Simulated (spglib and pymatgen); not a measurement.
MnPt: tetragonal, a = 2.9507 Å, b = 2.9507 Å, c = 3.4537 Å, α = 90.00°, β = 90.00°, γ = 90.00°.

Q: Compute d for (112) and (021) and their interplanar angle.

A: d(112) = 1.330 Å, d(021) = 1.357 Å, angle between normals 44.2°; both lie in the zone [-3 -1 2].

Q: Compute d for (1 -1 0) and (-2 3 -1) and their interplanar angle.

A: d(1 -1 0) = 2.086 Å, d(-2 3 -1) = 0.796 Å, angle between normals 162.6°; both lie in the zone [111].

Q: Compute d for (-1 1 1) and (100) and their interplanar angle.

A: d(-1 1 1) = 1.786 Å, d(100) = 2.951 Å, angle between normals 127.2°; both lie in the zone [0 1 -1].

Coordinates from mp-1670 of the Materials Project (computed, not measured). Worked out with spglib and pymatgen to 0.01 Å.
